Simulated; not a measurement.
The relaxed structure here is a generated cell of Zr2Ge: the first start was made by placing the elements on the sites of a structure type, and the end was not matched to a known phase here, so it may be hypothetical.

The end point of a relaxation of Zr$_{2}$Ge. Calculation: r2SCAN (plane waves to 500 eV, PAW, scalar-relativistic).

```cif
data_Ge2Zr4
_chemical_formula_sum 'Ge2 Zr4'
_space_group_name_H-M_alt 'P 1'
_space_group_IT_number 1
_cell_length_a 4.85566
_cell_length_b 4.85566
_cell_length_c 5.73048
_cell_angle_alpha 90.000
_cell_angle_beta 90.000
_cell_angle_gamma 120.000
loop_
_space_group_symop_operation_xyz
  'x, y, z'
loop_
_atom_site_label
_atom_site_type_symbol
_atom_site_fract_x
_atom_site_fract_y
_atom_site_fract_z
_atom_site_occupancy
Ge1 Ge 0.33333 0.66667 0.25000 1
Ge2 Ge 0.66667 0.33333 0.75000 1
Zr1 Zr 0.00000 0.00000 0.00000 1
Zr2 Zr 0.00000 0.00000 0.50000 1
Zr3 Zr 0.33333 0.66667 0.75000 1
Zr4 Zr 0.66667 0.33333 0.25000 1
```

### Question
Find the space group and the Wyckoff positions (tolerance 0.01 Å).

### Answer
Space group P6₃/mmc (No. 194); a = 4.856 Å, b = 4.856 Å, c = 5.730 Å, α = 90.00°, β = 90.00°, γ = 120.00°

```tsv
atom	site	symmetry	x	y	z
Ge	2c	-6m2	0.3333	0.6667	0.2500
Zr	2a	-3m.	0.0000	0.0000	0.0000
Zr	2d	-6m2	0.6667	0.3333	0.2500
```

This is the AFLOW prototype AB2_hP6_194_c_ad (B8_2, as in InNi2).

### Question
Give the shortest distances between elements (the closest pairs, up to four, under 3.6 Å).

### Answer
Ge–Zr 2.80 Å; Zr–Zr 2.87 Å.

```json
{
 "volume_per_atom": "19.50 Å³",
 "band_gap": "zero (metallic)",
 "Density of states at the Fermi level": "about 0.28 states/eV/atom (0.05 eV Fermi–Dirac broadening, 11×11×8 k-mesh)"
}
```

No spin polarisation in the result.

The run could not lose the symmetry of its start: the end is stationary, and may be a saddle point rather than a minimum.

All atoms sit on sites fixed by symmetry, so only the cell could relax.
